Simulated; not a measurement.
Sr:
```yaml
crystal:
  lattice:
    - [-3.62878, 3.62878, 1.95007]
    - [3.62878, -3.62878, 1.95007]
    - [3.62878, 3.62878, -1.95007]
  atoms:
    - { symbol: Sr, position: [0.75000, 0.25000, 0.50000] }
    - { symbol: Sr, position: [0.00000, 0.00000, 0.00000] }
```

Relaxed with PBEsol. Special points in fractions of this cell's reciprocal vectors: Γ (0.000, 0.000, 0.000); X (0.000, 0.000, 0.500); M (-0.500, 0.500, 0.500); Z (0.322, 0.322, -0.322); Z0 (-0.322, 0.678, 0.322); P (0.250, 0.250, 0.250); N (0.000, 0.500, 0.000).

Task: List the band energies nearest the Fermi level at these points for plane-wave PAW PBEsol.

Result: In eV from the Fermi level; about four levels below and three above (degenerate sets whole), none deeper than 8.9 eV; points with the same levels are listed once.

| k | below | above |
|---|---|---|
| Γ | -3.57 -0.43 | 0.64 1.08 1.71 |
| X | -1.88 -1.88 | 1.07 1.07 1.68 1.68 |
| M | -1.17 -1.17 | 0.02 0.02 1.70 1.70 |
| Z | -0.12 -0.12 | 0.31 0.32 0.57 |
| P | -0.16 -0.16 -0.13 -0.13 | 1.96 1.96 3.35 3.35 |
| N | -0.82 -0.10 | 0.02 1.12 1.34 |

Space group I4_1/amd (β-Sn type). The workflow started from a Materials Project entry (that database holds measured and hypothetical structures alike); the Crystallography Open Database copy checked does not list it. It is not the phase usual at ambient conditions (space group No. 225). The PBEsol relaxation kept the symmetry of its start; phonons show weakly imaginary modes. Scalar-relativistic: spin–orbit coupling is off unless named, which matters more the heavier the elements.

Potentials: the earlier of the program's two PAW sets. The files were generated under PBE; for other functionals the program regenerates the frozen cores, and for LDA and PBEsol the local potential too.
